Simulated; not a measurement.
CaO:
```xyz
2
Lattice="0.0000 2.4154 2.4154 2.4154 0.0000 2.4154 2.4154 2.4154 0.0000" Properties=species:S:1:pos:R:3 pbc="T T T"
Ca     0.0000     0.0000     0.0000
O      2.4154     2.4154     2.4154
```

Relaxed with PBE.

Task: Give charges and volumes of the independent atoms from Bader basins, plane-wave PAW PBE.

Result: 

| atom | Bader charge (e) | Bader volume (Å³) |
|---|---|---|
| Ca1 | +1.48 | 12.0 |
| O2 | -1.48 | 16.2 |

Space group Fm-3m (rock salt). Symmetry was held in the PBE relaxation; phonons on a q-mesh show no instability.

Potentials: the later of the program's two PAW sets.
